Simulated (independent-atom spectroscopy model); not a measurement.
# Electron backscattering and penetration of DyCrO₃

Material: DyCrO₃, density 7.979 g/cm³ (from a DFT-relaxed cell). Monte Carlo simulation with 6000 electron tracks, free-atom Dirac elastic cross sections and the Joy-Luo stopping power; no straggling, secondaries or channelling.

Beam tilt 0° from the normal.

| beam (keV) | backscatter coefficient | mean exit energy / beam energy | depth holding 99 % of tracks (nm) | median deposition depth (nm) | radius holding 90 % of exits (nm) |
| --- | --- | --- | --- | --- | --- |
| 2 | 0.32 | 0.70 | 36 | 11 | 16 |
| 15 | 0.36 | 0.71 | 730 | 220 | 400 |
| 20 | 0.36 | 0.72 | 1200 | 350 | 640 |

Run: 1.2 s of CPU time on 1 thread of Intel(R) Xeon(R) Processor @ 2.60GHz (shared host), peak memory 0.87 GiB.
